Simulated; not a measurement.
# Property card for Mo3Ir

Mo3Ir:
```yaml
crystal:
  lattice:
    - [3.91395, 0.00000, 0.00000]
    - [0.00000, 3.91395, 0.00000]
    - [0.00000, 0.00000, 3.91395]
  atoms:
    - { symbol: Mo, position: [0.00000, 0.50000, 0.50000] }
    - { symbol: Mo, position: [0.50000, 0.50000, 0.00000] }
    - { symbol: Mo, position: [0.50000, 0.00000, 0.50000] }
    - { symbol: Ir, position: [0.00000, 0.00000, 0.00000] }
```

Space group Pm-3m (No. 221), Cu3Au type; conventional cell a = b = c = 3.914 Å, α = β = γ = 90.00°.

Method: PBEsol in a plane-wave PAW code. Structure relaxed to zero pressure with the same functional. Other levels are named where they apply.

**Cell and energy**

```
Item                                                            Value
-----------------------------------------------------  --------------
Volume per atom                                              14.99 Å³
Density                                                   13.30 g/cm³
Formation energy from the elements (no fitted shifts)  -0.013 eV/atom
```

**Electronic structure**

```
Quantity                                                                   Result
------------------------------------  -------------------------------------------
Electronic character                                            metallic (no gap)
Density of states at the Fermi level  1.0 states/eV per atom (mean over ±0.08 eV)
Gap with spin–orbit coupling                                      none (metallic)
```

**Mechanics**

```
Property                                                                      Result
--------------------------------------------  --------------------------------------
Bulk modulus (Birch–Murnaghan fit)                                           299 GPa
Pressure derivative B′                                                           4.3
Elastic constants (relaxed ions, GPa)                C11 = 392, C12 = 253, C44 = 156
Mechanical stability                          stable (all eigenvalues of C positive)
Hill bulk and shear moduli                                           300 and 113 GPa
Young's modulus                                                              301 GPa
Poisson's ratio                                                                 0.33
Debye temperature from the elastic constants                                   395 K
```

**Phonons**

```
Quantity                                        Value
-----------------------------  ----------------------
Highest zone-centre frequency                7.55 THz
Zone-centre stability          no imaginary mode at Γ
```

The cell is a constructed one: a structure type filled with these elements; neither database checked (COD, Materials Project) lists it. Its standing as an ambient phase is unchecked. The PBEsol relaxation kept the symmetry of its start. No spin polarisation was allowed. As this level gives no gap, shear constants depend on the k-mesh and smearing (Fermi–Dirac, 0.1 eV here). As this level gives no gap, phonon frequencies hold no LO–TO term and depend on the k-mesh and smearing (Fermi–Dirac, 0.1 eV here). The references are the lowest solids computed at this level, not always the standard phases. Scalar-relativistic: spin–orbit coupling is off unless named, which matters more the heavier the elements.

Potentials: the earlier of the program's two PAW sets. The files were generated under PBE; for other functionals the program regenerates the frozen cores, and for LDA and PBEsol the local potential too.
